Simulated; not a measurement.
A starting guess for Tl:

```yaml
crystal:
  lattice:
    - [3.46000, 0.00000, 0.00000]
    - [-1.73000, 2.99645, 0.00000]
    - [0.00000, 0.00000, 5.53254]
  atoms:
    - { symbol: Tl, position: [0.33333, 0.66667, 0.75000] }
    - { symbol: Tl, position: [0.66667, 0.33333, 0.25000] }
```

**Question.** What pressure does the unnamed program at the r²SCAN+D4 level (PAW) find here?

**Answer.** 1.1 GPa.

**Question.** Cell and atoms are relaxed under the start's symmetry. What changes?

**Answer.** The volume grows by 3.4 % and the energy changes by -3 meV/atom; space group P6_3/mmc. Structure at the end of this first relaxation, on a coarse k-mesh:
```yaml
crystal:
  lattice:
    - [3.51582, 0.00000, 0.00000]
    - [-1.75791, 3.04479, 0.00000]
    - [0.00000, 0.00000, 5.53950]
  atoms:
    - { symbol: Tl, position: [0.33333, 0.66667, 0.75000] }
    - { symbol: Tl, position: [0.66667, 0.33333, 0.25000] }
```

The cell was relaxed with r²SCAN+D4 under the symmetry of its start. The pairwise dispersion correction was not fitted to metals. Spin–orbit coupling is left out wherever it is not named.

Potentials: the later of the program's two PAW sets.
